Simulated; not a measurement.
AlN in space group P4/mmm (No. 123; Al on 1c, N on 1a), PBE+D3(BJ) (plane waves, PAW), all energies at zero smearing, with the estimated change up to a 700 eV cutoff added, with one set of potentials and settings (totals compare only within such a set). Cell of 2 atoms (1 Al, 1 N): -923.184 eV.

```
element                reference phase  E (eV/atom)
-------  -----------------------------  -----------
Al          Fm-3m, 1 atoms in the cell    -537.8444
N        P4_2/mnm, 4 atoms in the cell    -384.0790
```

Formation energy per atom, worked out: (-923.184 − 1×(-537.8444) − 1×(-384.0790))/2 = -0.630 eV/atom (-61 kJ per mol of atoms), at 0 K, without zero-point energy or fitted corrections.

A made-up cell: these elements were put on the sites of a structure type; neither database checked (COD, Materials Project) lists it. It is not the phase usual at ambient conditions (space group No. 186, 216). The cell was relaxed with PBE+D3(BJ) under the symmetry of its start. At this level the phase is dynamically unstable (imaginary phonons). The references are the lowest solids computed at this level, not always the standard phases (solids in place of the gases).

Potentials: the later of the program's two PAW sets.
